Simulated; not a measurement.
VCu$_{3}$S$_{4}$:
```
CELL_PARAMETERS angstrom
      5.24311     0.00000     0.00000
      0.00000     5.24311     0.00000
      0.00000     0.00000     5.24311
ATOMIC_POSITIONS crystal
  V  0.00000 0.00000 0.00000
  Cu 0.00000 0.50000 0.00000
  Cu 0.50000 0.00000 0.00000
  Cu 0.00000 0.00000 0.50000
  S  0.75901 0.24099 0.75901
  S  0.24099 0.24099 0.24099
  S  0.24099 0.75901 0.75901
  S  0.75901 0.75901 0.24099
```

Cartesian axes are those of the cell as given.

Task: Give the high-frequency dielectric tensor and the Born effective charge tensors of the independent atoms from DFPT, plane-wave PAW LDA.

Result: 
ε∞:
```
7.83  0.00  0.00
0.00  7.83  0.00
0.00  0.00  7.83
```
Z* of atom 1 (V), rows: field, columns: displacement, in e:
```
1.18  0.00  0.00
0.00  1.18  0.00
0.00  0.00  1.18
```
Z* of atom 2 (Cu), rows: field, columns: displacement, in e:
```
 0.24   0.00   0.00
 0.00  -0.13   0.00
 0.00   0.00   0.24
```
Z* of atom 5 (S), rows: field, columns: displacement, in e:
```
-0.38   0.65  -0.65
 0.65  -0.38   0.65
-0.65   0.65  -0.38
```

Space group P-43m. The workflow started from a Materials Project entry (that database holds measured and hypothetical structures alike); the Crystallography Open Database files this formula in space group No. 215, but the cells were not matched. Its standing as an ambient phase is unchecked. Symmetry was held in the LDA relaxation; phonons on a q-mesh show no instability. The run is not spin-polarised.

Potentials: the later of the program's two PAW sets.
